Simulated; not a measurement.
Zr3N4:
Space group I-43d (No. 220); a = 6.7762 Å, b = 6.7762 Å, c = 6.7762 Å, α = 90.00°, β = 90.00°, γ = 90.00°

```json
[
 {"atom": "N", "site": "16c", "symmetry": ".3.", "x": "0.0647", "y": "0.0647", "z": "0.0647"},
 {"atom": "Zr", "site": "12a", "symmetry": "-4..", "x": "0.0000", "y": "0.2500", "z": "0.3750"}
]
```
(The calculation used a cell of 14 atoms; values per cell refer to that cell.)

Relaxed with r²SCAN. 

Question: HSE06 on this cell (PAW) gives a gap of 1.56 eV. What does r²SCAN give?

Answer: 1.01 eV.

Cost on shared cores: the r²SCAN run (SCF on a 6×6×6 mesh, then bands and DOS) around 2.6 core-minutes (rough), the HSE06 run (SCF on 4×4×4, then a few points) very roughly 8 core-minutes; the tasks are unlike.

Symmetry was held in the r²SCAN relaxation; of distortions, only those at the zone centre were tested. No spin polarisation was allowed. Scalar-relativistic: spin–orbit coupling is off unless named, which matters more the heavier the elements.

Potentials: the later of the program's two PAW sets.

The program is a plane-wave DFT code.
